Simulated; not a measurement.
## CaMgF₄ in 5 trial structures

CaMgF₄ was placed in 5 structures, borrowed from other compounds or built from prototypes, and relaxed with PBEsol and then r2SCAN+rVV10, symmetry kept. Energies are static, from a final single point; gaps are the least over its mesh and special points. No spin polarisation and no zero-point or thermal terms; whether a cell exists isn't addressed.

```
                start  ends in  volume (Å³/atom)  energy, r2SCAN+rVV10 (meV/atom)  gap, r2SCAN+rVV10 (eV)    shaken (PBEsol)
RbAlF4 type (No. 123)   P4/mmm             13.81                              517                    3.30      falls 493 meV
NaHoF4 type (No. 123)   P4/mmm             11.56                               35                    7.10       falls 45 meV
BaSrI4 type (No. 166)     R-3m             11.54                               24                    7.29  returns (6 atoms)
 AlSbO4 type (No. 65)     Cmmm             13.13                                0                    7.66  returns (6 atoms)
  InPS4 type (No. 82)    F-43m             32.88                              276                    7.23  returns (6 atoms)
```
Energies count from the lowest cell; the last column tells what a randomly displaced small cell does when relaxed without symmetry, which tests only the distortions that fit it.

Of the symmetric cells the lowest is the one started from AlSbO4 type (No. 65), which ends in Cmmm (No. 65), 24 meV an atom below the next (BaSrI4 type (No. 166)). Other structures, not tried here, could lie lower.

The falls are PBEsol's, in meV an atom on the shaken cell's own mesh; a cell that falls isn't a minimum, and its place in the table may change once it distorts.

The cells in order of energy (the first three):
- AlSbO4 type (No. 65): Cmmm, 13.13 Å³ an atom. Around Ca lie 6 F at 2.22–2.24 Å; around Mg lie 6 F at 1.95–2.06 Å; around F lie 1 Mg at 1.95 Å and 2 Ca at 2.22 Å; around F lie 2 Mg at 2.06 Å and 1 Ca at 2.24 Å.
- BaSrI4 type (No. 166): R-3m, 11.54 Å³ an atom. Ca is surrounded by 8 F at 2.30–2.31 Å; Mg is surrounded by 8 F at 2.06–2.22 Å; F is surrounded by 1 Mg at 2.06 Å and 3 Ca at 2.30 Å; F is surrounded by 3 Mg at 2.22 Å and 1 Ca at 2.31 Å.
- NaHoF4 type (No. 123): P4/mmm, 11.56 Å³ an atom. Around Ca lie 8 F at 2.30 Å; around Mg lie 8 F at 2.19 Å; around F lie 2 Mg at 2.19 Å and 2 Ca at 2.30 Å.

The lowest symmetric cell:
```
CELL_PARAMETERS angstrom
3.43804 -3.49971 0.00000
3.43804 3.49971 0.00000
0.00000 0.00000 3.27466
ATOMIC_POSITIONS crystal
Ca 0.50000 0.50000 0.50000
Mg 0.00000 0.00000 0.00000
F 0.71699 0.71699 0.00000
F 0.82054 0.17946 0.50000
F 0.17946 0.82054 0.50000
F 0.28301 0.28301 0.00000
```

Wall-clock times with 6 atoms in the input: r2SCAN+rVV10 single point (5 runs), 13 to 27 s each; PBEsol relaxation (10 runs), 18 s to 7.3 min each; r2SCAN+rVV10 relaxation (5 runs), 36 s to 2.1 min each. They ran on 2 threads of various AMD EPYC and Arm Neoverse processors. Launch command: `dft run input.yaml --threads 2 --pin off --max-ram 2211MiB --backend cpu --events-out ev --progress --plain --runs-dir out`. The times give a sense of scale, and aren't a controlled comparison. The hosts were shared, and the program was a development build.
